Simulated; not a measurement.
## Two states of CoCl2

```yaml
crystal:
  lattice:
    - [5.71935, 0.00000, 0.00000]
    - [0.00000, 5.71935, 0.00000]
    - [0.00000, 0.00000, 3.75962]
  atoms:
    - { symbol: Co, position: [0.00000, 0.00000, 0.00000] }
    - { symbol: Co, position: [0.50000, 0.50000, 0.50000] }
    - { symbol: Cl, position: [0.30400, 0.30400, 0.00000] }
    - { symbol: Cl, position: [0.69600, 0.69600, 0.00000] }
    - { symbol: Cl, position: [0.80400, 0.19600, 0.50000] }
    - { symbol: Cl, position: [0.19600, 0.80400, 0.50000] }
```

Method: PBEsol, with U_eff = 5.78 eV on Co d (all-electron-ortho-atomic projectors); PAW, plane waves to 420 eV, 4×4×6 Γ-centred mesh, fermi-dirac occupations (width 0.1 eV), atoms fixed.

State A: Co1 down, Co2 up (collinear spin). State B: Co1 up, Co2 up (collinear spin).

Task: Compare the two self-consistent states.

Result: State A is lower by 8.3 meV an atom at zero smearing.

| state | free energy (meV/atom) | largest moment in a small sphere (μB) | net moment (μB/cell) | gap on mesh (eV) | pressure (GPa) | largest force (eV/Å) |
| --- | --- | --- | --- | --- | --- | --- |
| A | 0.0 | 2.68 | 0.00 | 3.06 | -1.5 | 0.09 |
| B | 8.3 | 2.70 | 6.00 | 2.78 | -1.2 | 0.09 |

Origin: a known structure type with other elements, at an estimated volume, so it need not be a known compound. Caveats: gaps of Fe, Co and Ni magnets come out low on these datasets.

Cost: of two timed runs behind this (inputs of 6 atoms), the shorter took 47 s of wall time and the longer 93 s, on one thread (processor not recorded). The program was a development build.
